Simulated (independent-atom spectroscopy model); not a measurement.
X-ray reflectivity of Ag / ZnO / Al / V / Al₂O₃

Model calculation of the specular X-ray reflectivity by Parratt recursion with Névot-Croce roughness and Henke factors; no beam divergence or background; θ is the grazing angle of incidence, not 2θ. Photon energy 6930.3 eV; layers from the top.

| layer | density (g/cm³) | thickness (nm) | roughness of its top (nm) |
| --- | --- | --- | --- |
| Ag | 10.06 | 3.81 | 0.78 |
| ZnO | 5 | 4.28 | 0.31 |
| Al | 2.69 | 4.34 | 0.44 |
| V | 5.92 | 2.76 | 0.72 |
| Al₂O₃ | 3.95 | substrate | 0.33 |

| θ (°) | log₁₀ R |
| --- | --- |
| 0.1 | -0.02 |
| 0.15 | -0.04 |
| 0.2 | -0.05 |
| 0.25 | -0.07 |
| 0.3 | -0.10 |
| 0.35 | -0.30 |
| 0.4 | -0.48 |
| 0.45 | -0.58 |
| 0.5 | -0.65 |
| 0.55 | -0.76 |
| 0.6 | -0.95 |
| 0.65 | -1.23 |
| 0.7 | -1.59 |
| 0.75 | -1.85 |
| 0.8 | -1.81 |
| 0.85 | -1.72 |
| 0.9 | -1.72 |
| 0.95 | -1.82 |
| 1 | -2.02 |
| 1.05 | -2.32 |
| 1.1 | -2.70 |
| 1.15 | -3.06 |
| 1.2 | -3.20 |
| 1.25 | -3.24 |
| 1.3 | -3.37 |
| 1.35 | -3.65 |
| 1.4 | -4.03 |
| 1.45 | -4.09 |
| 1.5 | -3.89 |
| 1.55 | -3.78 |
| 1.6 | -3.83 |
| 1.65 | -4.00 |
| 1.7 | -4.25 |
| 1.75 | -4.39 |
| 1.8 | -4.31 |
| 1.85 | -4.21 |
| 1.9 | -4.19 |
| 1.95 | -4.24 |
| 2 | -4.32 |
| 2.05 | -4.35 |
| 2.1 | -4.30 |
| 2.15 | -4.23 |
| 2.2 | -4.21 |
| 2.25 | -4.24 |
| 2.3 | -4.33 |
| 2.35 | -4.49 |
| 2.4 | -4.71 |
| 2.45 | -4.96 |
| 2.5 | -5.17 |
| 2.55 | -5.21 |

The reflectivity stays below one half from 0.4° on. Away from its ends the grid shows 4 minima deeper than 0.02 in log₁₀ R, and log₁₀ R is -5.2 at 2.55°.
